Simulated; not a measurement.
RuO$_{2}$:
```yaml
crystal:
  lattice:
    - [4.46662, 0.00000, 0.00000]
    - [0.00000, 4.46662, 0.00000]
    - [0.00000, 0.00000, 3.09313]
  atoms:
    - { symbol: Ru, position: [0.50000, 0.50000, 0.50000] }
    - { symbol: Ru, position: [0.00000, 0.00000, 0.00000] }
    - { symbol: O, position: [0.80613, 0.19387, 0.50000] }
    - { symbol: O, position: [0.19387, 0.80613, 0.50000] }
    - { symbol: O, position: [0.30613, 0.30613, 0.00000] }
    - { symbol: O, position: [0.69387, 0.69387, 0.00000] }
```

Relaxed with PBEsol. Special points in fractions of this cell's reciprocal vectors: Γ (0.000, 0.000, 0.000); X (0.000, 0.500, 0.000); M (0.500, 0.500, 0.000); Z (0.000, 0.000, 0.500); R (0.000, 0.500, 0.500); A (0.500, 0.500, 0.500).

List the band energies nearest the Fermi level at these points for DFT-PBEsol with spin–orbit coupling with PAW potentials.

In eV from the Fermi level; about four levels below and three above (degenerate sets whole), none deeper than 8.9 eV; points with the same levels are listed once.

```json
[
 {"k": "Γ", "below": "-1.36 -1.36 -0.88 -0.88", "above": "1.59 1.59 1.81 1.81"},
 {"k": "X", "below": "-0.34 -0.34 -0.34 -0.34", "above": "0.38 0.38 0.38 0.38"},
 {"k": "M", "below": "-1.31 -1.31 -1.31 -1.31", "above": "0.84 0.84 0.84 0.84"},
 {"k": "Z", "below": "-0.04 -0.04 -0.04 -0.04", "above": "0.91 0.91 0.91 0.91"},
 {"k": "R", "below": "-0.62 -0.62 -0.57 -0.57", "above": "1.10 1.10 1.20 1.20"},
 {"k": "A", "below": "-0.53 -0.53 -0.53 -0.53", "above": "0.21 0.21 0.21 0.21"}
]
```

Space group P4_2/mnm (rutile). The PBEsol relaxation kept the symmetry of its start; of distortions, only those at the zone centre were tested. No spin polarisation was allowed.

Potentials: the earlier of the program's two PAW sets. The files were generated under PBE; for other functionals the program regenerates the frozen cores, and for LDA and PBEsol the local potential too.
